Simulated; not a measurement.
Values for one crystal, relaxed and computed with r²SCAN (plane waves, PAW); other levels are named.

| Item | Result |
|---|---|
| Volume per atom | 13.55 Å³ |
| Electronic character | metallic (no gap) |
| Formation energy from the elements (no fitted shifts) | -0.42 eV/atom |
| Pressure derivative B′ | 4.7 |
| Bulk modulus (Birch–Murnaghan fit) | 221 GPa |
| Density of states at the Fermi level | 0.59 states/eV per atom (mean over ±0.08 eV) |

**Question.** Which compound is it?
A) AlSiGeN, R3m (Al on 3a, N on 3a, Ge on 3a, Si on 3a)
B) ScRh3N, anti-perovskite
C) Ga2PN, P3m1 (Ga on 1a, Ga on 1c, P on 1a, N on 1c)
D) GaNi3N, anti-perovskite

**Answer.** B, ScRh3N, anti-perovskite

Space group Pm-3m (anti-perovskite). The start of the workflow was typed in or built on a structure type; neither database checked (COD, Materials Project) lists it. Whether it is the stable phase at ambient conditions was not checked. Symmetry was held in the r²SCAN relaxation; whether a distortion lowers the energy is not shown. Magnetic state: ferromagnetic, the only order run, not a proven ground state. Other orbital occupations within this spin state were not tried. No Hubbard U is applied. The references are the lowest solids computed at this level, not always the standard phases (solids in place of the gases). Scalar-relativistic: spin–orbit coupling is off unless named, which matters more the heavier the elements.

Potentials: the earlier of the program's two PAW sets. The files were generated under PBE; for other functionals the program regenerates the frozen cores, and for LDA and PBEsol the local potential too.
